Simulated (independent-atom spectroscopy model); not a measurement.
Y₁₂Ni₆Pb: electron backscattering and penetration

Material: Y₁₂Ni₆Pb, density 5.818 g/cm³ (from a DFT-relaxed cell). Monte Carlo simulation with 6000 electron tracks, free-atom Dirac elastic cross sections and the Joy-Luo stopping power; no straggling, secondaries or channelling.

Beam tilt 0° from the normal.

```tsv
beam (keV)	backscatter coefficient	mean exit energy / beam energy	depth holding 99 % of tracks (nm)	median deposition depth (nm)	radius holding 90 % of exits (nm)
3	0.34	0.70	88	25	43
5	0.35	0.70	180	54	92
30	0.37	0.72	3100	940	1700
```

Run: 1.3 s of CPU time on 1 thread of Intel(R) Xeon(R) Processor @ 2.60GHz (shared host), peak memory 0.87 GiB.
